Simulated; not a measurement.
**RbAlF$_{4}$: Rb jump into a vacancy**

Method: DFT PBE, scalar-relativistic, plane waves, PAW. Cutoff 420 eV, Γ-centred 4×4×4 k-points, Gaussian smearing of 0.05 eV. No spin polarisation.

The perfect supercell:

```
Rb Al F
1.0
    -7.43848    0.00000    0.00000
     0.00000    7.43848    0.00000
     3.71924   -3.71924   -6.40572
Rb Al F
4 4 16
Cartesian
  1.8596 -1.8596 -3.2029
  1.8596 1.8596 -3.2029
  -1.8596 -1.8596 -3.2029
  -1.8596 1.8596 -3.2029
  -3.7192 0.0000 0.0000
  -3.7192 3.7192 0.0000
  0.0000 0.0000 0.0000
  0.0000 3.7192 0.0000
  -1.8596 0.0000 0.0000
  -1.8596 3.7192 0.0000
  -5.5789 0.0000 0.0000
  -5.5789 3.7192 0.0000
  -3.7192 1.8596 0.0000
  -3.7192 5.5789 0.0000
  0.0000 1.8596 0.0000
  0.0000 5.5789 0.0000
  -3.7192 0.0000 -4.6225
  -3.7192 3.7192 -4.6225
  0.0000 0.0000 -4.6225
  0.0000 3.7192 -4.6225
  -3.7192 0.0000 -1.7832
  -3.7192 3.7192 -1.7832
  0.0000 0.0000 -1.7832
  0.0000 3.7192 -1.7832
```

Atom 1 (Rb) is removed, leaving a vacancy of charge -1 (uniform background), and atom 2 jumps 3.72 Å into it. The vacancy and the half-way point are each relaxed at fixed cell, keeping their symmetry. The supercell is small, and one in 4 of its Rb atoms is missing. It repeats after two jumps, so the jumping atom has a vacancy on both sides, which can shift the barrier from that beside a lone vacancy.

How high does the half-way point lie?

0.40 eV above the relaxed vacancy, with the jumping atom 0.00 Å off the straight line, where the cell's symmetry pins it, so a bent path, which could be lower, wasn't tried. This is the barrier if that point is a first-order saddle, which wasn't checked.

Cost: 2 runs of about 17 core-minutes in all, on Arm Neoverse N1 (shared hosts).